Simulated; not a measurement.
Relaxed Na2Se (anti-fluorite):

```
CELL_PARAMETERS angstrom
      0.00000     6.64425     6.64425
      3.32212     0.00000     3.32212
      3.32212     3.32212     0.00000
ATOMIC_POSITIONS crystal
  Na 0.12500 0.25000 0.25000
  Na 0.62500 0.25000 0.25000
  Na 0.37500 0.75000 0.75000
  Na 0.87500 0.75000 0.75000
  Se 0.00000 0.00000 0.00000
  Se 0.50000 0.00000 0.00000
```

The atoms are displaced by Q × the pattern below (from a DFPT mode at L = (0.5, 0.0, 0.0), largest move 1; Q in Å), at fixed cell. (q is in reciprocal vectors of the primitive cell; the cell shown is doubled to hold the pattern.)

| atom | x | y | z |
|---|---|---|---|
| Na1 | 0.577 | -0.577 | -0.577 |
| Na2 | -0.577 | 0.577 | 0.577 |
| Na3 | 0.577 | -0.577 | -0.577 |
| Na4 | -0.577 | 0.577 | 0.577 |

Atoms not listed stay in place.

Computed with LDA (plane waves to 420 eV, PAW, scalar-relativistic). k mesh 9×9×9 (Γ-centred), Fermi-Dirac smearing 0.05 eV. E stands for the smeared free energy. Na2Se was relaxed with its symmetry unable to fall. ΔE is measured from the undisplaced structure.

| Q (Å) | ΔE (eV/cell) |
|---|---|
| -0.280 | 0.513 |
| -0.187 | 0.226 |
| -0.093 | 0.056 |
| 0.000 | 0.000 |
| 0.093 | 0.056 |
| 0.187 | 0.226 |
| 0.280 | 0.513 |

Q: Which DFPT wavenumber at L = (0.5, 0.0, 0.0) belongs to this mode?
A) 195 cm⁻¹
B) 68 cm⁻¹
C) 134 cm⁻¹
D) 164 cm⁻¹

A: A, 195 cm⁻¹. The curvature of the scan gives 195 cm⁻¹

(For displaced atoms, the force is minus the slope of the energy, and its curvature is a force constant, which sets phonon frequencies.)
